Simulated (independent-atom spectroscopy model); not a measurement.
## X-ray reflectivity of WO₃ / WS₂ / GaP / InP

Model calculation of the specular X-ray reflectivity by Parratt recursion with Névot-Croce roughness and Henke factors; no beam divergence or background; θ is the grazing angle of incidence, not 2θ. Photon energy 8047.8 eV; layers from the top.

```
layer  density (g/cm³)  thickness (nm)  roughness of its top (nm)
  WO₃             6.51            25.1                       0.63
  WS₂             6.43              48                        0.9
  GaP             4.01            3.04                       0.79
  InP             4.81       substrate                       0.56
```

(θ (°), log₁₀ R): (0.060, -0.01), (0.070, -0.01), (0.080, -0.01), (0.090, -0.02), (0.100, -0.02), (0.110, -0.02), (0.120, -0.02), (0.130, -0.02), (0.140, -0.03), (0.150, -0.03), (0.160, -0.03), (0.170, -0.03), (0.180, -0.04), (0.190, -0.04), (0.200, -0.04), (0.210, -0.05), (0.220, -0.05), (0.230, -0.05), (0.240, -0.06), (0.250, -0.06), (0.260, -0.07), (0.270, -0.08), (0.280, -0.09), (0.290, -0.10), (0.300, -0.12), (0.310, -0.14), (0.320, -0.19), (0.330, -0.28), (0.340, -0.45), (0.350, -0.62), (0.360, -0.74), (0.370, -0.83), (0.380, -0.99), (0.390, -1.01), (0.400, -1.08), (0.410, -1.27), (0.420, -1.32), (0.430, -1.28), (0.440, -1.39), (0.450, -1.58), (0.460, -1.57), (0.470, -1.49), (0.480, -1.57), (0.490, -1.78), (0.500, -1.84), (0.510, -1.72), (0.520, -1.72), (0.530, -1.89), (0.540, -2.11), (0.550, -2.04)

The reflectivity stays below one half from 0.34° on. Away from its ends the grid shows 4 minima deeper than 0.02 in log₁₀ R, and log₁₀ R is -2.0 at 0.55°.
